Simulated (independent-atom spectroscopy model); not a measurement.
## Electron backscattering and penetration of PrAlCu

Material: PrAlCu, density 6.165 g/cm³ (from a DFT-relaxed cell). Simulated by single-scattering Monte Carlo in a thick homogeneous target (6000 tracks per energy, so values carry statistical noise): Dirac partial-wave elastic cross sections of free atoms and continuous slowing down by the Joy-Luo formula, without straggling or secondary electrons. Tracks are followed down to 3 % of the beam energy or 100 eV, whichever is larger.

Beam tilt 30° from the normal.

| beam (keV) | backscatter coefficient | mean exit energy / beam energy | depth holding 99 % of tracks (nm) | median deposition depth (nm) | radius holding 90 % of exits (nm) |
| --- | --- | --- | --- | --- | --- |
| 2 | 0.39 | 0.71 | 46 | 12 | 23 |
| 15 | 0.41 | 0.74 | 930 | 270 | 520 |
| 20 | 0.42 | 0.74 | 1500 | 420 | 840 |

Run: 1.4 s of CPU time on 1 thread of Intel(R) Xeon(R) Processor @ 2.60GHz (shared host), peak memory 0.87 GiB.
